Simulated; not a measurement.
The relaxed structure here is a generated cell of GaCuSe2: the first start was made by a random draw of sites in a space group, and the end was not matched to a known phase here, so it may be hypothetical. Known forms of GaCuSe2 include space group No. 122.

A relaxed structure of GaCuSe2. Space group P6mm (No. 183). Level of theory: PBE (plane waves to 420 eV, PAW, scalar-relativistic).

```cif
data_CuGaSe2
_chemical_formula_sum 'Cu1 Ga1 Se2'
_space_group_name_H-M_alt 'P6mm'
_space_group_IT_number 183
_space_group_name_Hall 'P 6 -2'
_cell_length_a 4.75303
_cell_length_b 4.75303
_cell_length_c 4.84111
_cell_angle_alpha 90.000
_cell_angle_beta 90.000
_cell_angle_gamma 120.000
loop_
_atom_site_label
_atom_site_type_symbol
_atom_site_symmetry_multiplicity
_atom_site_Wyckoff_symbol
_atom_site_fract_x
_atom_site_fract_y
_atom_site_fract_z
_atom_site_occupancy
Cu1 Cu 1 a 0.00000 0.00000 0.48240 1
Ga1 Ga 1 a 0.00000 0.00000 0.98551 1
Se1 Se 2 b 0.33333 0.66667 0.61836 1
```

| Property | Value |
|---|---|
| Volume per atom | 23.68 Å³ |
| Band gap | zero (metallic) |
| Density of states at the Fermi level | about 0.34 states/eV/atom (0.05 eV Fermi–Dirac broadening, 11×11×10 k-mesh) |
| Shortest distances | Cu–Ga 2.41 Å; Se–Se 2.74 Å; Cu–Se 2.82 Å; Ga–Se 3.27 Å |
| k-mesh | 11×11×10 |

Band energies at high-symmetry points (eV from the Fermi level; labels of this space group; no spin-orbit coupling), from −5 eV up to 5.0 eV:

| point | energies |
|---|---|
| Γ | -4.86 -4.86 -3.61 -2.94 -2.94 -1.99 -1.79 -1.79 -1.49 -1.49 0.32 0.74 4.09 4.47 4.47 |
| M | -3.70 -2.98 -2.75 -2.59 -2.55 -2.14 -1.31 -1.00 0.11 1.17 1.89 2.14 2.95 3.72 |
| K | -4.37 -3.16 -3.16 -2.60 -2.60 -1.83 -1.83 -1.48 -1.36 -1.36 0.45 2.43 2.43 2.76 2.86 |
| A | -4.82 -4.82 -3.47 -3.09 -3.09 -2.03 -1.79 -1.79 -1.04 -1.04 -0.12 -0.03 3.20 3.20 |
| L | -4.51 -3.75 -3.26 -2.74 -2.65 -2.54 -2.30 -1.00 0.43 1.67 2.17 2.22 4.02 |
| H | -4.72 -3.49 -3.49 -3.32 -2.64 -2.64 -2.30 -2.30 -1.14 -1.14 0.41 2.88 3.68 3.68 |

No spin polarisation in the result.

The run could not lose the symmetry of its start: the end is stationary, and may be a saddle point rather than a minimum.
